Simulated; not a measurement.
Input:

Input:
```yaml
crystal:
  lattice:
    - [3.1717051669, 0.0, 0.0]
    - [-1.5858525834, 2.7467772478, 0.0]
    - [0.0, 0.0, 12.5516498685]
  atoms:
    - { symbol: W, position: [0.3333333333, 0.6666666667, 0.25] }
    - { symbol: W, position: [0.6666666667, 0.3333333333, 0.75] }
    - { symbol: S, position: [0.3333333333, 0.6666666667, 0.6256678004] }
    - { symbol: S, position: [0.6666666667, 0.3333333333, 0.1256678004] }
    - { symbol: S, position: [0.6666666667, 0.3333333333, 0.3743321996] }
    - { symbol: S, position: [0.3333333333, 0.6666666667, 0.8743321996] }
kpoints:
  mp_grid: { grid: [10, 10, 3] }
  band_path:
    path:
      - [[0.0, 0.0, 0.0], [0.5, 0.0, 0.0], [0.3333333333, 0.3333333333, 0.0], [0.0, 0.0, 0.0], [0.0, 0.0, 0.5], [0.5, 0.0, 0.5], [0.3333333333, 0.3333333333, 0.5], [0.0, 0.0, 0.5]]  # Γ-M-K-Γ-A-L-H-A
      - [[0.5, 0.0, 0.5], [0.5, 0.0, 0.0]]  # L-M
      - [[0.3333333333, 0.3333333333, 0.5], [0.3333333333, 0.3333333333, 0.0]]  # H-K
      - [VBM, CBM]
    npoints: 12
hamiltonian:
  xc: r2scan
  dispersion: d4
  pseudopotentials: { kind: paw }
scf:
  n_extra_bands: 12
  convergence: { dr2_threshold: 0.0000000001 }
  occupations: { method: fixed }
checkpoint: { write: static.run }
output:
  forces: true
  stress: true
  eigenvalues: true
  cutoff_correction: 700 eV
  dos:
    e_range: [-15.0, 12.0]
    de: 0.05
    nscf_kmesh: { grid: [15, 15, 4] }
    projected: { site_lists: { cell: [S, W] } }
```

Output (shortened):

```
Pseudopotential: W, paw, valence charge 14
Pseudopotential: S, paw, valence charge 6
Functional definition: r2SCAN
Crystal: 6 atoms, lattice volume = 109.350 Å³
Basis set: ecut = 500 eV, 2763 PW (Γ), exchange–correlation on 96×96×384 points (64 copies of the dense FFT grid, shifted against one another)
Bands: 38, of which v1, the nominal top of the filled ones, is band 26 counted from 1 (25 counted from 0)
Symmetry: 24 space group operations
Space group: P63/mmc (ITA 194), of the structure as read, at distance tolerance 4.8e-5 Å
k-points: 28 of 300
SCF iter   1: F=—  HF=-24424.070210 eV  |F-HF|=—  |Δ(HF+E_count)|=         —  Δρ=7.87e-3  dr2=4.42e-2  dr2_τ=1.67e-1  ethr=1.77e-3  ⟨swp⟩=5.0  Hψ=4176  notcnv=0  defer=245
preconditioner: auto → Resta (q_TF=auto, 2.410 Å⁻¹)
SCF iter   2: F=—  HF=-24424.209437 eV  |F-HF|=—  |Δ(HF+E_count)|=   1.39e-1  Δρ=4.63e-3  dr2=1.57e-2  dr2_τ=2.15e-3  ethr=8.50e-5  ⟨swp⟩=2.2  Hψ=1862  notcnv=0  defer=276
SCF iter   3: F=—  HF=-24424.213402 eV  |F-HF|=—  |Δ(HF+E_count)|=   3.97e-3  Δρ=2.64e-3  dr2=3.14e-3  dr2_τ=4.52e-4  ethr=3.01e-5  ⟨swp⟩=2.6  Hψ=1270  notcnv=0  defer=278
SCF iter   4: F=—  HF=-24424.216297 eV  |F-HF|=—  |Δ(HF+E_count)|=   2.90e-3  Δρ=1.07e-3  dr2=6.70e-4  dr2_τ=4.60e-5  ethr=6.04e-6  ⟨swp⟩=2.5  Hψ=1521  notcnv=0  defer=280
SCF iter   5: F=—  HF=-24424.216767 eV  |F-HF|=—  |Δ(HF+E_count)|=   4.69e-4  Δρ=1.92e-4  dr2=3.46e-5  dr2_τ=1.92e-6  ethr=1.29e-6  ⟨swp⟩=2.0  Hψ=1369  notcnv=0  defer=280
SCF iter   6: F=—  HF=-24424.216781 eV  |F-HF|=—  |Δ(HF+E_count)|=   1.48e-5  Δρ=3.41e-5  dr2=1.34e-6  dr2_τ=4.48e-8  ethr=6.64e-8  ⟨swp⟩=2.1  Hψ=1463  notcnv=0  defer=129
SCF iter   7: F=—  HF=-24424.216782 eV  |F-HF|=—  |Δ(HF+E_count)|=   4.43e-7  Δρ=5.21e-6  dr2=3.14e-8  dr2_τ=1.37e-9  ethr=2.58e-9  ⟨swp⟩=2.0  Hψ=1593  notcnv=0  defer=121
SCF iter   8: F=—  HF=-24424.216782 eV  |F-HF|=—  |Δ(HF+E_count)|=   1.70e-8  Δρ=1.06e-6  dr2=1.36e-9  dr2_τ=5.02e-11  ethr=6.05e-11  ⟨swp⟩=2.2  Hψ=1487  notcnv=0  defer=121
SCF iter   9: F=-24424.216782 eV  HF=-24424.216782 eV  |F-HF|=0.00e0  |Δ(HF+E_count)|=  7.09e-10  Δρ=1.42e-7  dr2=2.49e-11  dr2_τ=1.86e-12  ethr=1.00e-12  ⟨swp⟩=12.3  Hψ=7126  notcnv=0
SCF 1 converged in 9 iterations: F = -24424.216782 eV  dr2 = 2.49e-11
NSCF: frozen V_eff on 28 k-points
NSCF: frozen V_eff on 28 k-points
NSCF: frozen V_eff on 28 k-points
NSCF: frozen V_eff on 5 k-points
NSCF: frozen V_eff on 13 k-points
NSCF: frozen V_eff on 10 k-points
NSCF: frozen V_eff on 10 k-points
NSCF: frozen V_eff on 8 k-points
NSCF: frozen V_eff on 13 k-points
NSCF: frozen V_eff on 7 k-points
NSCF: frozen V_eff on 5 k-points
NSCF: frozen V_eff on 124 k-points
NSCF: frozen V_eff on 81 k-points
SCF converged after 9 iterations
Free energy (F): -24424.216782 eV
Harris-Foulkes:  -24424.216782 eV  (|F-HF|=0.00e0)
Internal energy: -24424.216782 eV  (E = F + TS)
E sigma→0 (E₀):  -24424.216782 eV
Estimated correction to a cutoff of 700 eV: -0.009722 eV
Fermi energy:    11.132384 eV
--- Per-component energies (eV) ---
  E_band       = -436.909553
  E_kinetic    = 1334.041779
  E_local      = -3682.366310  (includes V_loc(G=0)·N_el)
  E_nonlocal   = 115.569915
  E_hartree    = 1469.477923
  E_xc         = -867.008993
  E_vxc        = -900.414649  (∫ρ·V_xc dr)
  E_paw        = -19624.432230  (= ΣΔE_a)
  E_vpaw       = -287.215523  (= ΣTr[D̂ρ^β])
  E_aug_tail   = -0.000096  (compensation charges beyond the density's cutoff)
  E_vtau       = 44.519394  (kinetic-family band-sum trace: ∫τ·v_τ [+ j·A + Jᵃ·Aᵃ] dr)
  E_ewald      = -3166.955075
  E_disp       = -0.928732  (pairwise vdW)
  E_core_change = -1.614965  (= ΣΔE_core)
  E_smearing   =  0.000000  (= −TS)
  E_closure    =  0.000000  (closes the sum)
  Σ components = -24424.216782   (vs F -24424.216782, Δ=0.00e0)
  [band-id]    e_kinetic+e_local+e_nonlocal+2·e_hartree+e_vxc+e_vpaw+e_augmentation_tail+e_vtau = -436.909643   (vs E_band -436.909553, Δ=-9.03e-5)
--- Forces (eV/Å), atoms counted from 1 ---
  atom   1  W      0.00000000     0.00000000     0.00000000
  atom   2  W      0.00000000     0.00000000     0.00000000
  atom   3  S      0.00000000     0.00000000     0.00072418
  atom   4  S      0.00000000     0.00000000     0.00072418
  atom   5  S      0.00000000     0.00000000    -0.00072418
  atom   6  S      0.00000000     0.00000000    -0.00072418
  max |Σ_I F_I| component: 2.31e-18 eV/Å
--- Stress (GPa, compression-positive) ---
        0.001538       0.000000       0.000000
        0.000000       0.001538       0.000000
        0.000000       0.000000      -0.007299
  P = ⅓ Tr σ = -0.0014 GPa (-0.014 kbar)
--- Band table (eV; the first three rows and the last of 28) ---
  k-point 0: bands = ["-65.3884", "-65.3884", "-29.0320", "-29.0320", "-28.8658", "-28.8658", "-28.8658", "-28.8658", "-5.1574", "-4.9797", "-3.4928", "-3.1485", "3.3476", "4.2600", "7.3106", "7.4150", "7.4150", "7.4265", "7.4265", "8.6950", "8.6950", …
  k-point 1: bands = ["-65.3884", "-65.3884", "-29.0320", "-29.0320", "-28.8657", "-28.8657", "-28.8657", "-28.8657", "-5.1181", "-5.0300", "-3.4027", "-3.2313", "3.5396", "3.9845", "7.4178", "7.4178", "7.4235", "7.4235", "7.7461", "8.6618", "8.7052", …
  k-point 2: bands = ["-65.3865", "-65.3865", "-29.0253", "-29.0253", "-28.9020", "-28.9019", "-28.8741", "-28.8741", "-4.9844", "-4.8069", "-3.4236", "-3.0943", "3.5520", "4.4627", "6.9853", "7.0076", "7.0189", "7.5780", "7.5963", "8.0692", "8.4308", …
  k-point 27: bands = ["-65.3665", "-65.3665", "-29.1582", "-29.1582", "-29.0797", "-29.0797", "-28.9539", "-28.9539", "-2.5703", "-2.5513", "-2.4209", "-2.4021", "4.4632", "4.5213", "4.6457", "4.6717", "5.9502", "5.9552", "6.2829", "6.3748", "6.9740", …
```

Cost: around 100 core-seconds (rough) on shared cores.

Space group P6_3/mmc. The r²SCAN+D4 relaxation kept the symmetry of its start. No spin polarisation was allowed. Spin–orbit coupling is left out wherever it is not named.

Potentials: the later of the program's two PAW sets.

The program is a plane-wave DFT code.
